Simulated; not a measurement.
SrRuO3 (cubic perovskite), relaxed with PBEsol (plane waves, PAW): a = b = c = 3.9113 Å, α = β = γ = 90.00°.

```
Quantity                                           Result
--------------------------------  -----------------------
B₀ by P(V) fit (GPa)                                  185
spin order, net moment (μB/atom)  ferromagnetic; net 0.34
```

**Question.** The same phase is relaxed and computed with HSE06 in the same code. What are the cell and these values now?

**Answer.** a = b = c = 3.9227 Å, α = β = γ = 90.00°.

- B₀ by P(V) fit (GPa): 187
- spin order, net moment (μB/atom): ferromagnetic; net 0.43

The k-meshes differ: 11×11×11 with PBEsol, 6×6×6 with HSE06. In a metal such as this, small differences between the two, as in B₀, may come from the mesh as well as the functional. Spin orders computed, not proven ground states: SrRuO3, cubic perovskite with PBEsol ferromagnetic; SrRuO3, cubic perovskite with HSE06 ferromagnetic. Standing as an ambient phase not checked: SrRuO3, cubic perovskite. All cells were relaxed under the symmetry of their starts (and spin orders); stability against distortions was not tested throughout. Scalar-relativistic: spin–orbit coupling is off unless named, which matters more the heavier the elements.

Potentials: the earlier of the program's two PAW sets. The files were generated under PBE; for other functionals the program regenerates the frozen cores, and for LDA and PBEsol the local potential too.

The program is a plane-wave DFT code.
